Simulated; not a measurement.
MoSe$_{2}$:
```xyz
6
Lattice="3.2770 0.0000 0.0000 -1.6385 2.8379 0.0000 0.0000 0.0000 12.7354" Properties=species:S:1:pos:R:3 pbc="T T T"
Se     0.0000     1.8920     7.8775
Se     1.6385     0.9460     1.5098
Se     0.0000     1.8920    11.2255
Se     1.6385     0.9460     4.8578
Mo     0.0000     1.8920     3.1838
Mo     1.6385     0.9460     9.5515
```

Relaxed with PBE+D3(BJ).

Q: Give charges and volumes of the independent atoms from Bader basins, DFT-PBE+D3(BJ) with PAW potentials.

A: 

```csv
atom,Bader charge (e),Bader volume (Å³)
Se1,-0.48,22.6
Mo5,+0.96,13.9
```

Space group P6_3/mmc. Symmetry was held in the PBE+D3(BJ) relaxation; phonons on a q-mesh show no instability. No spin polarisation was allowed.

Potentials: the later of the program's two PAW sets.
